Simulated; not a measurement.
AlCl3 in space group C2/m (No. 12; Al on 4g, Cl on 4i, Cl on 8j) at seven volumes, LDA (plane waves, PAW), shape and atoms relaxed at each. One row is withheld.

```csv
V (Å³/atom),P (GPa)
19.113,2.91
19.743,1.65
20.373,0.69
21.003,-0.01
21.633,?
22.263,-0.75
22.894,-0.86
```

Problem. Fit the shown pressures and predict the withheld one.

Solution. P = (3/2)B₀(x^(7/2) − x^(5/2))[1 + (3/4)(B′ − 4)(x − 1)] with x = (V₀/V)^(2/3). Least squares on the six rows gives V₀ = 21.013 Å³/atom, B₀ = 18.3 GPa, B′ = 12.05. At V = 21.633, x = 0.9808 and P = -0.44 GPa. The run itself gave -0.46 GPa.

The workflow started from a Materials Project entry (that database holds measured and hypothetical structures alike); the Crystallography Open Database files this formula in space group No. 12, but the cells were not matched. Whether it is the stable phase at ambient conditions was not checked. The LDA relaxation kept the symmetry of its start; phonons on a q-mesh show no instability. A crystal of weakly bound layers computed without a dispersion correction: the cell and the soft elastic constants depend strongly on that.

Potentials: the earlier of the program's two PAW sets. The files were generated under PBE; for other functionals the program regenerates the frozen cores, and for LDA and PBEsol the local potential too.
